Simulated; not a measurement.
Consider the following.

GdSF:
```cif
data_F2Gd2S2
_chemical_formula_sum 'S2 F2 Gd2'
_space_group_name_H-M_alt 'P 1'
_space_group_IT_number 1
_cell_length_a 3.83554
_cell_length_b 3.83554
_cell_length_c 6.85928
_cell_angle_alpha 90.000
_cell_angle_beta 90.000
_cell_angle_gamma 90.000
loop_
_space_group_symop_operation_xyz
  'x, y, z'
loop_
_atom_site_label
_atom_site_type_symbol
_atom_site_fract_x
_atom_site_fract_y
_atom_site_fract_z
_atom_site_occupancy
S1 S 0.50000 0.00000 0.64652 1
S2 S 0.00000 0.50000 0.35348 1
F1 F 0.00000 0.00000 0.00000 1
F2 F 0.50000 0.50000 0.00000 1
Gd1 Gd 0.50000 0.00000 0.22868 1
Gd2 Gd 0.00000 0.50000 0.77132 1
```
The run is spin-polarised.

This is the r²SCAN-relaxed structure.

Question: All from r²SCAN (plane waves, PAW), unless another level is named. Give the magnetic order.

Answer: ferromagnetic.

Question: Give the Bader charges.

Answer: S -1.26, F -0.83, Gd +2.09 e.

Space group P4/nmm. The workflow started from an entry of the Crystallography Open Database (COD). Its standing as an ambient phase is unchecked. Symmetry was held in the r²SCAN relaxation; whether a distortion lowers the energy is not shown. Spin order of the final state: ferromagnetic, chosen from 2 collinear starts compared on coarse meshes (ties went to the first, and starts can fall back to one state), not a proven ground state. Caveat: open 4f shells can settle in a state that is not the lowest. Other orbital occupations within this spin state were not tried. No Hubbard U is applied. Spin–orbit coupling is left out wherever it is not named.

Potentials: the later of the program's two PAW sets.
